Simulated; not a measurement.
Relaxed ZrSe2 (CdI2 type):

```xyz
3
Lattice="3.7885 0.0000 0.0000 -1.8943 3.2810 0.0000 0.0000 0.0000 6.1821" Properties=species:S:1:pos:R:3 pbc="T T T"
Zr     0.0000     0.0000     0.0000
Se     0.0000     2.1873     1.5685
Se     1.8943     1.0937     4.6136
```

Level of theory: r2SCAN+rVV10 (plane waves to 500 eV, PAW, scalar-relativistic). k mesh 8×8×5 (Γ-centred), Fermi-Dirac smearing 0.05 eV. ZrSe2 is run without spin polarisation. ZrSe2 was relaxed with its symmetry unable to fall.

One atom of the cell was then moved (with its periodic images), all else fixed, and the forces (eV/Å) came out as:

```json
[
 {"atom": "Zr1", "Fx": "-1.858", "Fy": "1.930", "Fz": "-2.993"},
 {"atom": "Se2", "Fx": "3.051", "Fy": "-2.008", "Fz": "3.022"},
 {"atom": "Se3", "Fx": "-1.192", "Fy": "0.077", "Fz": "-0.029"}
]
```

Q: Which atom was moved, and by which vector (Å)?

A: Se2, by (-0.65, 0.00, 0.00), 0.65 Å in all.

(For displaced atoms, the force is minus the slope of the energy, and its curvature is a force constant, which sets phonon frequencies.)
